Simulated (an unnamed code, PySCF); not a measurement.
# What different calculations give for H2ClSi (SMILES [SiH2]Cl, multiplicity 2)

**Molecular properties.** Dipole moment: 1.20 D (B3LYP/def2-TZVPD, PySCF) [1]. Dipole moment: 1.29 D (CAM-B3LYP/def2-TZVPD, PySCF) [1]. Dipole moment: 1.40 D (M06-2X/def2-TZVPD, PySCF) [1]. Dipole moment: 1.08 D (PBE/def2-TZVPD, PySCF) [1]. Mean static polarisability: 46.1 bohr³ (B3LYP/def2-TZVPD, PySCF) [1]. Mean static polarisability: 45.3 bohr³ (CAM-B3LYP/def2-TZVPD, PySCF) [1]. Mean static polarisability: 44.8 bohr³ (M06-2X/def2-TZVPD, PySCF) [1]. Mean static polarisability: 47.3 bohr³ (PBE/def2-TZVPD, PySCF) [1]. Atomisation energy: 242.9 kcal/mol (CCSD(T)/CBS(cc-pV(Q+d)Z,cc-pV(5+d)Z) + [CCSDT(Q) - CCSD(T)]/cc-pV(T+d)Z + core + X2C, the unnamed code) [2].

[1] gas phase, geometry B3LYP-D3(BJ)/def2-TZVP. [2] electronic, to ground-state atoms. No spin-orbit coupling.

Read each number with its level of theory.
